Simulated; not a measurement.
Starting cell, Cu3N (ReO3 type, space group Pm-3m):

```
CELL_PARAMETERS angstrom
      3.82697     0.00000     0.00000
      0.00000     3.82697     0.00000
      0.00000     0.00000     3.82697
ATOMIC_POSITIONS crystal
  N  0.00000 0.00000 0.00000
  Cu 0.50000 0.00000 0.00000
  Cu 0.00000 0.00000 0.50000
  Cu 0.00000 0.50000 0.00000
```

In this cell atom 4 (Cu, nearest neighbour N at 1.913 Å; its periodic images, 3.8 Å or more away, move with it) is moved by s along Cartesian x, unit vector (1.000, 0.000, 0.000); all other atoms and the cell stay fixed.

Level of theory: PBE (plane waves to 420 eV, PAW, scalar-relativistic). k mesh 7×7×7 (Γ-centred), Fermi-Dirac smearing 0.05 eV. E stands for the smeared free energy. Cu3N is run without spin polarisation. Cu3N was relaxed with its symmetry unable to fall. The zero of ΔE is the undisplaced structure.

| s (Å) | ΔE (meV/cell) |
|---|---|
| -0.380 | 166.9 |
| -0.304 | 100.6 |
| -0.228 | 53.3 |
| -0.152 | 22.5 |
| -0.076 | 5.4 |
| 0.000 | 0.0 |
| 0.076 | 5.4 |
| 0.152 | 22.5 |
| 0.228 | 53.3 |
| 0.304 | 100.6 |
| 0.380 | 166.9 |

### Question
What force constant k = d²E/ds² at s = 0 does the table give?

### Answer
1.9 eV/Å². It is the second difference of the nearest points, corrected with the next pair.

### Question
With k = 1.87 eV/Å² from the forces, is the well harmonic out to s = 0.380 Å?

### Answer
½ks² = 134.7 meV/cell against the computed 166.9 meV/cell, so the well is stiffer than harmonic there.

(A displaced cell: forces are minus the slopes of the energy, force constants its curvatures, and phonons follow from these.)
